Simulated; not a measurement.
The relaxed structure here is a generated cell of Sb: the first start was made by placing the elements on the sites of a structure type, and the end was not matched to a known phase here, so it may be hypothetical. Known forms of Sb include space group No. 166.

A relaxed structure of Sb. All values below come from PBEsol (plane waves to 420 eV, PAW, scalar-relativistic).

```xyz
2
Lattice="-2.1721 2.1721 3.1137 2.1721 -2.1721 3.1137 2.1721 2.1721 -3.1137" Properties=species:S:1:pos:R:3 pbc="T T T"
Sb     0.0000     0.0000     4.7948
Sb     0.0000     0.0000     1.4327
```

**Question.** Find the space group and the Wyckoff positions (tolerance 0.01 Å).

**Answer.** Space group I4/mmm (No. 139); a = b = 4.344 Å, c = 6.227 Å, α = β = γ = 90.00°

| atom | site | symmetry | x | y | z |
|---|---|---|---|---|---|
| Sb | 4e | 4mm | 0.0000 | 0.0000 | 0.2301 |

**Question.** Give the shortest distances between elements (the closest pairs, up to four, under 3.6 Å).

**Answer.** Sb–Sb 2.87 Å.

| Property | Value |
|---|---|
| Volume per atom | 29.38 Å³ |
| Density | 6.88 g/cm³ |
| Band gap | zero (metallic) |
| Density of states at the Fermi level | about 0.23 states/eV/atom (0.05 eV Fermi–Dirac broadening, 15×15×15 k-mesh) |

No spin polarisation in the result.

The run could not lose the symmetry of its start, so the end can be a saddle point.

It was reached from a disturbed copy of a P6₃/mmc (No. 194) cell, against which it lies -0.20 eV/atom.
